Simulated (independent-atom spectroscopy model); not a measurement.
# X-ray reflectivity of Rh / Pt / InSb / NiO / Si

Simulated: specular X-ray reflectivity by Parratt recursion with Névot-Croce roughness and Henke factors; no beam divergence or background; θ is the grazing angle of incidence, not 2θ. Photon energy 17479.3 eV; layers from the top.

| layer | density (g/cm³) | thickness (nm) | roughness of its top (nm) |
| --- | --- | --- | --- |
| Rh | 11.34 | 14.8 | 0.27 |
| Pt | 19.54 | 2.09 | 0.65 |
| InSb | 5.17 | 26.4 | 0.7 |
| NiO | 6.45 | 1.64 | 0.55 |
| Si | 2.33 | substrate | 0.55 |

```
θ (°)  log₁₀ R
 0.06    -0.01
 0.07    -0.01
 0.08    -0.01
 0.09    -0.01
  0.1    -0.01
 0.11    -0.01
 0.12    -0.01
 0.13    -0.02
 0.14    -0.02
 0.15    -0.02
 0.16    -0.02
 0.17    -0.03
 0.18    -0.04
 0.19    -0.05
  0.2    -0.07
 0.21    -0.12
 0.22    -0.31
 0.23    -0.93
 0.24    -2.91
 0.25    -0.95
 0.26    -0.65
 0.27    -0.66
 0.28    -0.86
 0.29    -1.13
  0.3    -1.39
 0.31    -1.89
 0.32    -2.06
 0.33    -1.52
 0.34    -1.36
 0.35    -1.39
 0.36    -1.40
 0.37    -1.33
 0.38    -1.37
 0.39    -1.62
  0.4    -2.17
 0.41    -3.36
 0.42    -3.73
 0.43    -2.88
 0.44    -2.19
 0.45    -1.84
 0.46    -1.73
 0.47    -1.83
 0.48    -2.06
 0.49    -2.22
  0.5    -2.25
 0.51    -2.40
 0.52    -2.87
 0.53    -3.34
 0.54    -2.89
 0.55    -2.75
 0.56    -2.77
 0.57    -2.60
 0.58    -2.37
 0.59    -2.31
  0.6    -2.45
 0.61    -2.82
 0.62    -3.25
 0.63    -3.32
 0.64    -3.51
 0.65    -4.88
```

The reflectivity stays below one half from 0.22° on. Away from its ends the grid shows 6 minima deeper than 0.02 in log₁₀ R, and log₁₀ R is -4.9 at 0.65°.
